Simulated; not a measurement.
This cell of hypothetical WGe$_{2}$ (fluorite type, space group Fm-3m) is off equilibrium:

```yaml
crystal:
  lattice:
    - [0.00000, 6.07811, 6.07811]
    - [3.03905, 0.00000, 3.03905]
    - [3.03905, 3.03905, 0.00000]
  atoms:
    - { symbol: W, position: [0.00000, 0.00000, 0.00000] }
    - { symbol: W, position: [0.50000, 0.00000, 0.00000] }
    - { symbol: Ge, position: [0.12500, 0.25000, 0.25000] }
    - { symbol: Ge, position: [0.62500, 0.25000, 0.25000] }
    - { symbol: Ge, position: [0.37500, 0.75000, 0.75000] }
    - { symbol: Ge, position: [0.89244, 0.78488, 0.71512] }
```

The numbers are results of r2SCAN (plane waves to 500 eV, PAW, scalar-relativistic), not measurements. k mesh 11×11×11 (Γ-centred), Fermi-Dirac smearing 0.05 eV. The energy includes the smearing's −TS. Stress and pressure are positive under compression. With partly filled bands, energies and forces of such displacements shift with the k mesh and the smearing. Spin-orbit coupling is left out, though W is heavy. WGe2 is run without spin polarisation. WGe2 was placed on the fluorite prototype; in this space group it isn't among the measured cells at hand, so it is a hypothetical phase, unless it forms under other conditions. WGe2 was relaxed with its symmetry unable to fall.

What forces act on the atoms (eV/Å, Cartesian)?


| atom | Fx | Fy | Fz |
|---|---|---|---|
| W1 | 0.227 | -0.227 | 0.290 |
| W2 | -0.231 | 0.231 | 0.005 |
| Ge3 | -0.033 | 0.033 | 0.612 |
| Ge4 | 0.044 | -0.044 | 0.107 |
| Ge5 | 0.005 | -0.005 | 0.030 |
| Ge6 | -0.012 | 0.012 | -1.043 |

Give the stress tensor in GPa and the pressure.


```
    0.7      3.6      0.0
    3.6      0.7      0.0
    0.0      0.0      0.5
```
The pressure, a third of the trace, is 0.6 GPa.

In it atom 6 sits (0.000, 0.000, 0.212) Å away from its relaxed site. What is its energy relative to the relaxed cell?

107 meV/cell.

(A displaced cell: forces are minus the slopes of the energy, force constants its curvatures, and phonons follow from these.)
